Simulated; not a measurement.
SiO2:
Space group P4₂/mnm (No. 136); a = b = 4.2360 Å, c = 2.6905 Å, α = β = γ = 90.00°

```csv
atom,site,symmetry,x,y,z
Si,2a,m.mm,0.0000,0.0000,0.0000
O,4f,m.2m,0.3070,0.3070,0.0000
```

Relaxed at zero pressure with plane-wave PAW PBE.

Problem. The volume is raised by 6 % and shape and atoms relax at that volume. What pressure results, and how do the axes share the change?

Solution. -12.4 GPa; a 2.6 %, b 2.6 %, c 0.6 %; the energy rises by 20 meV/atom.

Problem. The gap sampled on the k-mesh is 5.04 eV before. And after?

Solution. 4.30 eV.

Problem. Give the new structure.

Solution. 
Space group P4₂/mnm (No. 136); a = 4.3476 Å, b = 4.3476 Å, c = 2.7074 Å, α = 90.00°, β = 90.00°, γ = 90.00°

```csv
atom,site,symmetry,x,y,z
Si,2a,m.mm,0.0000,0.0000,0.0000
O,4f,m.2m,0.3105,0.3105,0.0000
```

The phase is kept; no other phase was compared at this pressure.

Space group P4_2/mnm (rutile). This is a known high-pressure phase of the composition, computed here at zero pressure and temperature. Symmetry was held in the PBE relaxation; phonons on a q-mesh show no instability.

Potentials: the later of the program's two PAW sets.
